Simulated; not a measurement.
Consider the following.

SnO₂:
```
SnO2
1.0
    4.82762     0.00000     0.00000
    0.00000     4.82762     0.00000
    0.00000     0.00000     3.23791
Sn O
2 4
Direct
  0.50000   0.50000   0.50000
  0.00000   0.00000   0.00000
  0.19340   0.80660   0.50000
  0.80660   0.19340   0.50000
  0.69340   0.69340   0.00000
  0.30660   0.30660   0.00000
```

This is the PBE-relaxed structure.

Question: All from plane-wave PAW PBE, unless another level is named. Estimate the band gap.

Answer: 0.68 eV (direct).

Question: Predict the formation energy from the elements (no fitted shifts).

Answer: -1.60 eV/atom.

Question: What about the valence-band maximum?

Answer: at Γ.

Space group P4_2/mnm (rutile). Symmetry was held in the PBE relaxation. The references are the lowest solids computed at this level, not always the standard phases (solids in place of the gases). Scalar-relativistic: spin–orbit coupling is off unless named, which matters more the heavier the elements.

Potentials: the earlier of the program's two PAW sets.
